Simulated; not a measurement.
Given:

K2O (anti-fluorite, Fm-3m), a = b = c = 6.1830 Å, α = β = γ = 90.00°; the cell used has 3 atoms.

This is the LDA-relaxed structure.

### Question
All from the unnamed program at the LDA level (PAW), unless another level is named. Estimate the electron effective mass.

### Answer
0.39 mₑ (isotropic).

### Question
What about the valence-band maximum?

### Answer
at X.

### Question
Give the weight of the valence-edge state by species (Voronoi cells).

### Answer
O 90 %, K 10 %.

Symmetry was held in the LDA relaxation; phonons on a q-mesh show no instability.

Potentials: the later of the program's two PAW sets.

Edges and masses are those of Kohn–Sham bands, whose gap is no quasiparticle gap.
